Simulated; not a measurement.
From formation energies to a reaction energy: Zn2SnO

These are results of DFT PBE, scalar-relativistic, plane waves, PAW, not measurements. All cells share a 420 eV cutoff and Γ-centred k meshes spaced at most about 0.3 Å⁻¹ (about 0.25 or finer for metals, 2π included). No spin polarisation.

Formation energies are uncorrected and refer to the elements' standard structures at the same level (O₂ as a molecule). The references include grey tin.

Temperature and zero-point effects are left out.

A trial structure of Zn2SnO (reached from: ZrTi2O type (Cmmm); relaxed: space group Cmmm (No. 65), a = 5.148 Å, b = 8.028 Å, c = 3.211 Å) has a formation energy of -0.372 eV/atom. At its composition the lowest mixture among the elements and 14 reference phases computed alike (others may be missing) consists of these:

```tsv
phase	source	ΔE_f (eV/atom)
Zn (solid)	element	-0.004
Sn (solid)	element	0.000
ZnO (P6_3mc)	COD	-1.424
```

The lowest database cell of Zn (-0.004) lies slightly below the reference, hence the non-zero entry.

**Question.** Write the balanced decomposition and find its energy per atom, per formula unit and per mole of formula units.

**Answer.** Balancing Zn, Sn and O gives Zn2SnO → Zn + Sn + ZnO. The left side holds 4 atoms, and the products take 1/4 (Zn), 1/4 (Sn) and 2/4 (ZnO) of them. The mixture therefore lies at 1/4 × (-0.004) + 1/4 × (0.000) + 2/4 × (-1.424) = -0.713 eV/atom. The reaction energy is -0.713 − (-0.372) = -0.341 eV/atom. Times 4 atoms that is -1.364 eV per Zn2SnO, and times 96.485 it is -132 kJ per mole of Zn2SnO. Decomposition is downhill, so the trial structure is unstable against this mixture.
